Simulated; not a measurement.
A starting guess for Lu:

```
CELL_PARAMETERS angstrom
      3.51000     0.00000     0.00000
     -1.75500     3.03975     0.00000
      0.00000     0.00000     5.56335
ATOMIC_POSITIONS crystal
  Lu 0.33333 0.66667 0.75000
  Lu 0.66667 0.33333 0.25000
```

### Question
What pressure does PBE in a plane-wave PAW code find here?

### Answer
-0.9 GPa.

### Question
Cell and atoms are relaxed under the start's symmetry. What changes?

### Answer
The volume shrinks by 2.1 % and the energy changes by -3 meV/atom; space group P6_3/mmc. Structure at the end of this first relaxation, on a coarse k-mesh:
```
CELL_PARAMETERS angstrom
      3.50330     0.00000     0.00000
     -1.75165     3.03395     0.00000
      0.00000     0.00000     5.46722
ATOMIC_POSITIONS crystal
  Lu 0.33333 0.66667 0.75000
  Lu 0.66667 0.33333 0.25000
```

The cell was relaxed with PBE under the symmetry of its start. Spin–orbit coupling is left out wherever it is not named.

Potentials: the later of the program's two PAW sets.
